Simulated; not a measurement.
An input:

Input:
```yaml
crystal:
  lattice:
    - [1.8677516463, -5.2566296929, 0.0]
    - [1.8677516463, 5.2566296929, 0.0]
    - [0.0, 0.0, 4.5442090422]
  atoms:
    - { symbol: Y, position: [0.862963679, 0.137036321, 0.75] }
    - { symbol: Y, position: [0.137036321, 0.862963679, 0.25] }
    - { symbol: Pd, position: [0.5853806515, 0.4146193485, 0.75] }
    - { symbol: Pd, position: [0.4146193485, 0.5853806515, 0.25] }
kpoints:
  mp_grid: { grid: [12, 12, 9] }
hamiltonian:
  xc: r2scan
  pseudopotentials: { kind: paw }
scf:
  occupations: { method: gaussian, width: 0.1 }
relax:
  f_tol: 0.01
  max_steps: 60
  cell: { stress_tol: 0.008 }
output: { eigenvalues: true }
```

Problem. How many symmetry operations and irreducible k-points will the run report?

Solution. 8 operations, 215 of 1296 k-points.

Problem. With a cutoff of 500 eV, how many plane waves at Γ?

Solution. 2253.

It took very roughly 8 core-minutes on shared server cores.

Space group Cmcm. The workflow started from a Materials Project entry (that database holds measured and hypothetical structures alike); the Crystallography Open Database copy checked does not list it. Its standing as an ambient phase is unchecked. The r²SCAN relaxation kept the symmetry of its start; whether a distortion lowers the energy is not shown. No spin polarisation was allowed.

Potentials: the later of the program's two PAW sets.

The program is a plane-wave DFT code.
